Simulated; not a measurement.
# Energy ranking of HoTeI structures

All numbers below come from DFT PBE, scalar-relativistic, plane waves, PAW, and for the lanthanide a 4f-in-core norm-conserving potential. Settings: cutoff 690 eV, Γ-centred meshes spaced at most about 0.3 Å⁻¹, and about 0.25 Å⁻¹ or finer for metals (2π included), Gaussian smearing. No spin polarisation.

The zero of energy is the elements' standard structures at the same level; no fitted shifts are applied.

Temperature and zero-point effects are left out. Only the structures computed here compete, so a lower one can exist. Spin–orbit coupling, which can matter for I and Te, is left out. The reference forms of I and Te are held partly by dispersion forces, which this level lacks.

Invented guesses were relaxed alike, and ends that match in structure were merged. ΔE counts from the first row. Coordination counts I or Te atoms around Ho (for each partner element, those within 1.25 times its shortest distance or 1.15 times the sum of covalent radii, where it is the nearest in units of that sum or under 1.3; a plus sign parts groups by distance over the sum of covalent radii). The ends were matched against large subsets of the Crystallography Open Database and the Materials Project, so a missing match doesn't prove that a structure is unreported.

```json
{"#": "1", "reached from": "BaAlSn type (P-6m2)", "type and space group": "P-6m2 (No. 187)", "atoms": "3", "Å³/atom": "31.5", "coordination": "Ho 3+6", "ΔE (meV/atom)": "0", "gap on mesh (eV)": "0.00", "in databases": "no match"}
{"#": "2", "reached from": "random cell", "type and space group": "P6/mmm (No. 191)", "atoms": "6", "Å³/atom": "37.7", "coordination": "Ho 6", "ΔE (meV/atom)": "423", "gap on mesh (eV)": "0.00", "in databases": "no match"}
{"#": "3", "reached from": "SrPPt type (P-6m2)", "type and space group": "P-6m2 (No. 187)", "atoms": "3", "Å³/atom": "31.1", "coordination": "Ho 12", "ΔE (meV/atom)": "591", "gap on mesh (eV)": "0.00", "in databases": "no match"}
{"#": "4", "reached from": "YCoC type (P4/mmm)", "type and space group": "P4/mmm (No. 123)", "atoms": "3", "Å³/atom": "37.3", "coordination": "Ho 4", "ΔE (meV/atom)": "1032", "gap on mesh (eV)": "0.00", "in databases": "no match"}
```

The lowest: Space group P-6m2 (No. 187), hexagonal, a = 5.147 Å, c = 4.121 Å. Around Ho lie 3 I at 2.97 Å and 6 Te at 3.62 Å; Te has 6 Ho at 3.62 Å, 6 I at 3.62 Å and 2 Te at 4.12 Å; I has 3 Ho at 2.97 Å and 6 Te at 3.62 Å. Its energy over the elements is −0.86 eV/atom. It lies below the elements, which doesn't yet make it stable against other compounds or structures. An observed structure of this formula, if there is one, may be missing.

Space group P-6m2 (No. 187). a = 5.147 Å, b = 5.147 Å, c = 4.121 Å, α = 90.00°, β = 90.00°, γ = 120.00°
```json
{"atom": "Ho", "site": "1b", "symmetry": "-6m2", "x": "0.0000", "y": "0.0000", "z": "0.5000"}
{"atom": "Te", "site": "1c", "symmetry": "-6m2", "x": "0.3333", "y": "0.6667", "z": "0.0000"}
{"atom": "I", "site": "1f", "symmetry": "-6m2", "x": "0.6667", "y": "0.3333", "z": "0.5000"}
```

The second: Space group P6/mmm (No. 191), hexagonal, a = 5.607 Å, c = 8.304 Å. Ho on its first site has 6 Te at 3.24 Å; Ho on its second site is surrounded by 6 I at 3.24 Å; Te has 3 Te at 3.24 Å and 3 Ho at 3.24 Å; I has 3 I at 3.24 Å and 3 Ho at 3.24 Å. Counting I or Te atoms around Ho, the first has Ho 3+6 and the second has Ho 6. Cells relaxed within their symmetry can be saddle points.

```
CELL_PARAMETERS angstrom
5.60723 0.00000 0.00000
-2.80362 4.85601 0.00000
0.00000 0.00000 8.30444
ATOMIC_POSITIONS crystal
Ho 0.00000 0.00000 0.50000
Ho 0.00000 0.00000 0.00000
Te 0.33333 0.66667 0.50000
Te 0.66667 0.33333 0.50000
I 0.33333 0.66667 0.00000
I 0.66667 0.33333 0.00000
```

Some types were kept out of the candidates beforehand, so the set may lack a known form.

The lanthanide is trivalent by construction, without f bands, f moments or other valences. The reference runs of the other elements, and any phases without the lanthanide, used 420 eV, which shifts energies against them by under 10 meV/atom. The lanthanide's reference is the lowest of its hcp, dhcp and fcc cells.
